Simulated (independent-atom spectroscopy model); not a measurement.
Ti₂CCl₂: calculated X-ray and electron spectroscopy data

Density 3.54 g/cm³ (from a DFT-relaxed cell); formula mass 179 g/mol; mass fractions Ti 53.6 %, C 6.7 %, Cl 39.7 %.

**Photoelectron survey.** Simulated without chemical shifts from Dirac-Slater cross sections, dipole angular factors and TPP-2M paths; analyser transmission is flat. The TPP-2M gap parameter is set to 0, which shortens the paths if the solid is an insulator. Listed are full shells bound by more than 14 eV, with kinetic energy above 150 eV and area above 1 % of the strongest (a doublet is listed only if both partners pass the cuts on binding and kinetic energy, and then whole if its stronger partner passes 1 %); Auger lines and the 2s levels of N, O and F are left out, and shallow levels are bands in real solids.

Conditions: photon energy 1486.7 eV, 54.7° between source and analyser.

Peaks as binding energy (eV) (assignment, relative intensity): 18.0 (Cl 3s, 4.7), 32.6 (Ti 3p, 20.6), 58.7 (Ti 3s, 11.9), 200.0 (Cl 2p3/2, 34.9), 202.0 (Cl 2p1/2, 17.9), 270.0 (Cl 2s, 38.0), 284.2 (C 1s, 10.9), 453.8 (Ti 2p3/2, 100.0), 460.2 (Ti 2p1/2, 51.4), 560.9 (Ti 2s, 59.2).

**Photon attenuation.** Computed as the mass-weighted sum of elemental attenuation coefficients from the Elam tables.

```
hν (keV)  μ/ρ (cm²/g)  half-value layer (mm)  photo (%)  coherent (%)  incoherent (%)
    3.36        586.8                0.00334       99.6           0.4             0.0
    4.51        262.9                0.00745       99.3           0.6             0.0
       5        522.6                0.00375       99.7           0.3             0.0
      15        26.36                 0.0743       97.7           1.9             0.4
    20.6        10.66                  0.184       95.8           3.0             1.2
      40        1.643                   1.19       84.5           7.0             8.6
      80       0.3350                   5.84       48.4          10.5            41.1
     200       0.1289                   15.2        7.2           4.9            87.9
     356      0.09698                   20.2        1.7           2.1            96.2
     511      0.08249                   23.7        0.7           1.2            98.0
```
